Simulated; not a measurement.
Question: Each is relaxed and computed with PBE (plane waves, PAW). Which is the only one with a gap?
(A) HfS2, Pnnm (Hf on 2a, S on 4g)
(B) HfGe, NiAs type
(C) HfGe2, MoSi2 or CaC2 type
(D) Hf3Si, Fm-3m (Si on 4a, Hf on 4b, Hf on 8c)

Answer: A, HfS2, Pnnm (Hf on 2a, S on 4g). HfS2: gap 0.58 eV (direct); Hf3Si: metal; HfGe2: metal; HfGe: metal. Constructed cells (a structure type filled with these elements, in neither database checked): HfS2, Pnnm (Hf on 2a, S on 4g); Hf3Si, Fm-3m (Si on 4a, Hf on 4b, Hf on 8c); HfGe2, MoSi2 or CaC2 type; HfGe, NiAs type. All cells were relaxed under the symmetry of their starts (and spin orders); stability against distortions was not tested throughout. Rows with no word on spin ran without spin polarisation. Scalar-relativistic: spin–orbit coupling is off unless named, which matters more the heavier the elements.

Potentials: the later of the program's two PAW sets.
